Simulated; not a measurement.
Notes on NaIn

```xyz
4
Lattice="0.0000 3.7241 3.7241 3.7241 0.0000 3.7241 3.7241 3.7241 0.0000" Properties=species:S:1:pos:R:3 pbc="T T T"
In    0.0000    0.0000    0.0000
In    1.8621    1.8621    1.8621
Na    3.7241    3.7241    3.7241
Na    5.5862    5.5862    5.5862
```

Method: PBE, no spin polarisation; PAW, plane waves to 420 eV, 8×8×8 Γ-centred mesh, fermi-dirac occupations (width 0.1 eV), atoms fixed.

How is the charge shared?

Bader charges in e: Na +0.74, In -0.74. In the mean Na gives up most and In takes most.

Describe some of the short contacts.

In–In at 3.23 Å: least valence density 0.17 e/Å³ and ELF 0.43 there. In–Na at 3.23 Å: least valence density 0.06 e/Å³ and ELF 0.06 there. Na–Na at 3.23 Å: least valence density 0.03 e/Å³ and ELF 0.06 there, so no covalent bond. Both are smooth PAW fields, read partly inside the augmentation spheres.

What does the stress say?

The pressure is 0.2 GPa (compression positive), so with the atoms held at these fractions the cell is close to zero pressure.

What happens at the Fermi level?

It is a metal, with about 0.76 states/eV a cell as the mean within 0.25 eV of the Fermi level, mostly In p (73 %) and In s (14 %).

Is it stable against the elements?

-0.16 eV an atom against the elements' usual phases (free molecules for gases, crystals otherwise, with no correction for O₂ or N₂), so it is bound against them; other compounds may still compete. Relaxing would lower it.

Origin: a database entry at a rescaled volume.

Time and hardware: the run behind this (4 atoms in its input) took 31 s of wall time on one thread (processor not recorded). The program was a development build.
